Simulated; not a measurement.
CsBr (CsCl type, Pm-3m) at seven volumes, r²SCAN (plane waves, PAW), scaled uniformly. One row is withheld.

```
V (Å³/atom)  P (GPa)  gap on the k-mesh (eV)
-----------  -------  ----------------------
36.777          1.86                    5.31
37.990          1.12                    5.36
39.202          0.51                    5.32
40.415          0.00                    5.19
41.627         -0.42                    5.08
42.840             ?                       ?
44.052         -1.06                    4.85
```

Fit the shown pressures and predict the withheld one.

P = (3/2)B₀(x^(7/2) − x^(5/2))[1 + (3/4)(B′ − 4)(x − 1)] with x = (V₀/V)^(2/3). Least squares on the six rows gives V₀ = 40.417 Å³/atom, B₀ = 15.4 GPa, B′ = 5.22. At V = 42.840, x = 0.9619 and P = -0.77 GPa. The run itself gave -0.77 GPa.

Do the same for the gap.

A parabola in y = ln(V/V₀) gives E_g = 5.21 + (-2.9)y + (-17)y² eV; at y = 0.0582 that is 4.98 eV. The run gave 4.96 eV. The parabola is only a rough description here: the gap rises on compression, then falls again below 37.990 Å³/atom, as expected when another conduction state becomes the lowest, and a smooth curve rounds off that kink. The 7×7×7 k-mesh has no points on the zone boundary, so a gap with a band edge there comes out somewhat too wide.

Symmetry was held in the r²SCAN relaxation. Spin–orbit coupling is left out wherever it is not named.

Potentials: the later of the program's two PAW sets.
